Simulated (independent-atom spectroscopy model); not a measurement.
BeTl₂F₄: neutron scattering length density

Material: BeTl₂F₄, density 7.166 g/cm³ (from a DFT-relaxed cell). Calculated from tabulated bound coherent scattering lengths (real part) and cross sections, with absorption scaled as 1/v; nuclear scattering only.

Wavelength 2.5 Å.

| Quantity | Value |
| --- | --- |
| Scattering length density | 4.19 × 10⁻⁶ Å⁻² |
| Critical q | 0.0145 Å⁻¹ |
| Absorption coefficient | 0.0839 cm⁻¹ |
| Incoherent coefficient | 0.00371 cm⁻¹ |
| N × coherent cross section (no crystal structure) | 0.376 cm⁻¹ |
| 1/e length, absorption and incoherent | 114 mm |
| X-ray scattering length density at Cu Kα (rₑNΣf₁, Henke) | 47.9 × 10⁻⁶ Å⁻² |
